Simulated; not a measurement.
Sc₂H₂NO₂:
```yaml
crystal:
  lattice:
    - [3.22113, 0.00000, 0.00000]
    - [-1.61057, 2.78958, 0.00000]
    - [0.00000, 0.00000, 40.00000]
  atoms:
    - { symbol: H, position: [0.33333, 0.66667, 0.41424] }
    - { symbol: O, position: [0.33333, 0.66667, 0.43850] }
    - { symbol: Sc, position: [0.66667, 0.33333, 0.46925] }
    - { symbol: N, position: [0.00000, 0.00000, 0.50000] }
    - { symbol: Sc, position: [0.33333, 0.66667, 0.53075] }
    - { symbol: O, position: [0.66667, 0.33333, 0.56150] }
    - { symbol: H, position: [0.66667, 0.33333, 0.58576] }
```
The layer is periodic in x and y and isolated along z.

Relaxed with PBE. Special points in fractions of this cell's reciprocal vectors: Γ (0.000, 0.000, 0.000); M (0.500, 0.000, 0.000); K (0.333, 0.333, 0.000).

Task: List the band energies nearest the Fermi level at these points for DFT-PBE with PAW potentials.

Result: In eV from the Fermi level; about four levels below and three above (degenerate sets whole), none deeper than 8.9 eV; … stands for higher levels left out; points with the same levels are listed once.

```csv
k,below,above
Γ,-3.13 -3.13 -0.23 -0.09,1.05 1.07 1.07
M,-4.98 -3.95 -3.61 -0.88,2.04 …
K,-5.98 -5.98 -4.64 -4.64 -4.04,1.53 1.53 1.55
```

Space group P-3m1 (M2XT2 MXene (fcc sites)-type). The layer was typed in or built on a layer type; whether it exists free-standing was not checked. The PBE relaxation kept the symmetry of its start; whether a distortion lowers the energy is not shown. The workflow began spin-polarised and lost its moments.

Potentials: the later of the program's two PAW sets.
